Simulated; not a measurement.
CsAgCl2: vacancy hop by nudged elastic band

The input file (plane waves):

```yaml
crystal:
  lattice:
    - [8.748612, 0.0, 0.0]
    - [2.187153, -9.601049, 0.0]
    - [0.0, 0.0, -5.685918]
  atoms:
    - { symbol: Cs, position: [0.29077194, 0.84132582, 0.74629195] }
    - { symbol: Cs, position: [0.20878966, 0.16353885, 0.24436003] }
    - { symbol: Cl, position: [0.10614073, 0.55742533, 0.75107124] }
    - { symbol: Cl, position: [0.38684634, 0.44056369, 0.25110654] }
    - { symbol: Ag, position: [0.1048482, 0.59955859, 0.25300305] }
    - { symbol: Cl, position: [0.46449993, 0.14243157, 0.74466956] }
    - { symbol: Cl, position: [0.03641677, 0.86189754, 0.24761384] }
    - { symbol: Cs, position: [0.7942651, 0.83537702, 0.74489306] }
    - { symbol: Cs, position: [0.71184088, 0.16255633, 0.25270952] }
    - { symbol: Cl, position: [0.60926303, 0.56208661, 0.75251787] }
    - { symbol: Cl, position: [0.88722604, 0.44056878, 0.25039913] }
    - { symbol: Ag, position: [0.89944806, 0.39969258, 0.7470889] }
    - { symbol: Ag, position: [0.59688499, 0.60093699, 0.2541684] }
    - { symbol: Cl, position: [0.96299762, 0.14137226, 0.75308677] }
    - { symbol: Cl, position: [0.53457118, 0.85856855, 0.25171836] }
kpoints:
  mp_grid: { grid: [2, 2, 3] }
magnetization:
  spin_polarized: false
scf:
  occupations: { method: fermi_dirac, width: 0.1 }
hamiltonian:
  pseudopotentials: { kind: paw }
  xc: pbe
basis:
  ecutwfc: 420
neb:
  images: 3
  relax_end_points: true
  climbing: true
  f_tol: 0.1
  max_iterations: 40
  order_check: false
  final_atoms:
    - { symbol: Cs, position: [0.29077194, 0.84132582, 0.74629195] }
    - { symbol: Cs, position: [0.20878966, 0.16353885, 0.24436003] }
    - { symbol: Cl, position: [0.10614073, 0.55742533, 0.75107124] }
    - { symbol: Cl, position: [0.38684634, 0.44056369, 0.25110654] }
    - { symbol: Ag, position: [0.1048482, 0.59955859, 0.25300305] }
    - { symbol: Cl, position: [0.46449993, 0.14243157, 0.74466956] }
    - { symbol: Cl, position: [0.03641677, 0.86189754, 0.24761384] }
    - { symbol: Cs, position: [0.7942651, 0.83537702, 0.74489306] }
    - { symbol: Cs, position: [0.71184088, 0.16255633, 0.25270952] }
    - { symbol: Cl, position: [0.60926303, 0.56208661, 0.75251787] }
    - { symbol: Cl, position: [0.88722604, 0.44056878, 0.25039913] }
    - { symbol: Ag, position: [0.89944806, 0.39969258, 0.7470889] }
    - { symbol: Ag, position: [0.40075535, 0.3950816, 0.74799857] }
    - { symbol: Cl, position: [0.96299762, 0.14137226, 0.75308677] }
    - { symbol: Cl, position: [0.53457118, 0.85856855, 0.25171836] }
```

The command:

```bash
dft run input.yaml --threads 4 --pin off --max-ram 8192MiB --backend cpu --events-out ev --progress --plain --runs-dir out
```

Origin of the cell: a database entry, scaled a little.

The cell is 2×1×1 cells of CsAgCl2 with one Ag taken out; atom 13 (Ag) hops into the empty site, 4.06 Å away before the end points are relaxed. All atoms were shaken by about 0.02 Å first.

Output (shortened):

```
Warning: neb: disabling space-group detection — the band's intermediate images generally break the endpoint symmetry, so no spatial operation reduces the k-mesh or symmetrises the density, ex […]
Pseudopotentials: kind: paw
Pseudopotential: Cs, paw, valence charge 9, recommended cutoff 420 eV (normal), Cs.paw
Pseudopotential: Cl, paw, valence charge 7, recommended cutoff 420 eV (normal), Cl.paw
Pseudopotential: Ag, paw, valence charge 19, recommended cutoff 420 eV (normal), Ag.paw
Functional definition: PBE
  exchange = pbe_x(kappa = kappa, mu = beta*pi^2/3)
  correlation = pbe_c(beta = beta)
parallel-image band execution: 3 concurrent image workers
NEB image 0
Crystal: 15 atoms, lattice volume = 477.594 Å³
Basis set: ecut = 420 eV, 9361 PW (Γ), exchange–correlation on 120×144×80 points (8 copies of the dense FFT grid, shifted against one another)
[… 9 lines left out …]
Initial density: superposition of atomic densities (neutral atoms: chi_scale 0, normalization atom), corrected by the library's trained network
Functional: x = pbe(κ = 0.804, μ = 0.219515), c = pbe(β = 0.066725)
SCF iter   1: F=—  HF=-54109.215555 eV  Δρ=5.30e-3  dr2=2.45e-1  defer=2
SCF iter   2: F=—  HF=-54109.177330 eV  Δρ=2.48e-3  dr2=8.05e-2  defer=63
SCF iter   3: F=—  HF=-54109.171175 eV  Δρ=1.23e-3  dr2=1.60e-2  defer=63
[… 6 lines left out …]
SCF iter  10: F=—  HF=-54109.168628 eV  Δρ=1.06e-5  dr2=1.28e-6  defer=21
SCF iter  11: F=—  HF=-54109.168628 eV  Δρ=5.71e-6  dr2=3.74e-7  defer=21
SCF iter  12: F=-54109.168628 eV  HF=-54109.168628 eV  Δρ=2.05e-6  dr2=4.06e-8
NEB iter   1: max|band force component| = 8.918e0 eV/Å  barrier→ = 4.1245 eV  barrier← = 4.1248 eV  Δτ_max = 0.2000 Å  (64 SCF iters)
NEB iter   2: max|band force component| = 2.777e0 eV/Å  barrier→ = 1.2473 eV  barrier← = 1.2476 eV  Δτ_max = 0.1044 Å  (32 SCF iters)
NEB iter   3: max|band force component| = 1.389e0 eV/Å  barrier→ = 0.7487 eV  barrier← = 0.7490 eV  Δτ_max = 0.1268 Å  (30 SCF iters)
NEB iter   4: max|band force component| = 4.371e-1 eV/Å  barrier→ = 0.5385 eV  barrier← = 0.5388 eV  CI = image 2  Δτ_max = 0.0547 Å  (32 SCF iters)
NEB iter   5: max|band force component| = 9.690e-2 eV/Å  barrier→ = 0.5065 eV  barrier← = 0.5068 eV  CI = image 2  Δτ_max = 0.0254 Å  (30 SCF iters)
NEB iter   6: max|band force component| = 1.101e-1 eV/Å  barrier→ = 0.5025 eV  barrier← = 0.5028 eV  CI = image 2  Δτ_max = 0.0439 Å  (9 SCF iters)
NEB iter   7: max|band force component| = 9.561e-2 eV/Å  barrier→ = 0.5013 eV  barrier← = 0.5016 eV  CI = image 2  Δτ_max = 0.0000 Å  (29 SCF iters)
--- NEB band (5 images, 7 band iterations, 226 SCF iterations, 87 more in tests of the images' electronic states and relaxations of end points) ---
  forward barrier  = 0.501260 eV
  backward barrier = 0.501563 eV
  lagrangian_above_aufbau_ev (what the smearing adds, to first order; not taken off the barriers): saddle image -0.171781 eV, end points -0.134352 and -0.134618 eV
  climbing image's point = of an order that was not read
  energies are F+E_penalty+E_count in eV, relative to image 0
  image     s (Å)  Δ vs image 0  max|band force component| (eV/Å)
      0    0.0000      0.000000                                 —
      1    1.1162      0.256088                          9.062e-2
  *   2    2.2323      0.501260                          2.976e-2
      3    3.3448      0.258399                          9.561e-2
      4    4.4575     -0.000302                                 —
```

The converged band:

```tsv
image	path over all atoms (Å)	ΔF (eV)	Ag x	y	z (Å)
0	0.00	0.000	6.45	-5.66	-1.42
1	1.12	0.256	6.04	-5.43	-2.19
2	2.23	0.501	5.47	-4.80	-2.84
3	3.34	0.258	4.89	-4.18	-3.48
4	4.46	0.000	4.49	-3.96	-4.26
```

Relaxed start, forces in eV/Å:

```xyz
15
Lattice="8.749 0.000 0.000 2.187 -9.601 0.000 0.000 0.000 -5.686" Properties=species:S:1:pos:R:3:forces:R:3 pbc="T T T" image=0
Cs    4.403   -7.989   -4.262    0.001   -0.011    0.000
Cs    2.275   -1.608   -1.416    0.000    0.006   -0.001
Cl    2.113   -5.413   -4.264   -0.001    0.001    0.000
Cl    4.351   -4.319   -1.422   -0.003   -0.005    0.001
Ag    2.317   -5.749   -1.423   -0.006   -0.010    0.001
Cl    4.332   -1.138   -4.260   -0.007    0.001   -0.001
Cl    2.155   -8.252   -1.419    0.003   -0.004    0.000
Cs    8.728   -8.116   -4.262    0.004    0.017   -0.001
Cs    6.439   -1.638   -1.418    0.004    0.000    0.000
Cl    6.632   -5.356   -4.264    0.013    0.010    0.000
Cl    8.767   -4.322   -1.420    0.000    0.007    0.000
Ag    8.788   -3.920   -4.261   -0.004   -0.010    0.000
Ag    6.445   -5.660   -1.420   -0.007    0.011    0.001
Cl    8.735   -1.417   -4.261   -0.002    0.001    0.000
Cl    6.603   -8.147   -1.419    0.004   -0.015    0.000
```

Highest image (2), forces in eV/Å:

```xyz
15
Lattice="8.749 0.000 0.000 2.187 -9.601 0.000 0.000 0.000 -5.686" Properties=species:S:1:pos:R:3:forces:R:3 pbc="T T T" image=2
Cs    4.477   -8.040   -4.391   -0.002    0.001   -0.001
Cs    2.328   -1.464   -1.449   -0.003    0.000    0.002
Cl    2.055   -5.526   -4.181   -0.006   -0.001    0.019
Cl    4.120   -4.326   -0.996    0.027   -0.012   -0.030
Ag    2.014   -5.803   -1.393   -0.010   -0.005   -0.026
Cl    4.418   -1.383   -4.190    0.000    0.000    0.001
Cl    2.156   -8.273   -1.419    0.001    0.005    0.001
Cs    8.607   -8.144   -4.231    0.003    0.001   -0.002
Cs    6.456   -1.567   -1.289    0.002   -0.002    0.001
Cl    6.813   -5.282   -4.682   -0.027    0.011    0.029
Cl    8.878   -4.080   -1.499    0.004    0.001   -0.018
Ag    8.916   -3.804   -4.285    0.012    0.004    0.025
Ag    5.467   -4.805   -2.839    0.000    0.000    0.000
Cl    8.778   -1.334   -4.261   -0.001   -0.005   -0.001
Cl    6.516   -8.224   -1.491    0.000    0.000    0.000
```

Relaxed end, forces in eV/Å:

```xyz
15
Lattice="8.749 0.000 0.000 2.187 -9.601 0.000 0.000 0.000 -5.686" Properties=species:S:1:pos:R:3:forces:R:3 pbc="T T T" image=4
Cs    4.498   -7.969   -4.260   -0.002    0.001    0.000
Cs    2.207   -1.500   -1.417    0.000   -0.002    0.000
Cl    2.161   -5.289   -4.262    0.002    0.001    0.000
Cl    4.298   -4.264   -1.419    0.000    0.002    0.000
Ag    2.132   -5.686   -1.417    0.004   -0.001    0.000
Cl    4.326   -1.466   -4.260   -0.003    0.003    0.000
Cl    2.208   -8.189   -1.417   -0.002    0.002    0.000
Cs    8.660   -8.005   -4.259    0.002    0.001    0.000
Cs    6.526   -1.614   -1.416   -0.002   -0.001    0.000
Cl    6.591   -5.285   -4.263    0.003    0.003    0.000
Cl    8.819   -4.185   -1.419   -0.002   -0.004    0.000
Ag    8.620   -3.845   -4.258    0.000    0.004   -0.001
Ag    4.489   -3.957   -4.257    0.001   -0.001    0.000
Cl    8.773   -1.342   -4.260    0.002   -0.007    0.000
Cl    6.610   -8.472   -1.417   -0.002   -0.001    0.000
```

Barrier of this path: 0.50 eV forwards, 0.50 eV backwards, after 7 band iterations.

Caveats: no moments, though an odd count or open d shells may carry them; the k mesh is coarse if the cell is a metal; a small cell with a neutral vacancy and no spin, whose shape can make like sites unlike; the cell is held at a rescaled volume, and strain moves barriers; the hop was drawn among near neighbours and need not be the easiest path; few images and a loose tolerance, and neither the top nor the ends were tested for their order.

The run took 3.5 min on 4 threads of Intel(R) Xeon(R) Platinum 8488C (Sapphire Rapids), with other jobs on the host, peak memory 2.2 GiB, from the program's own first density.
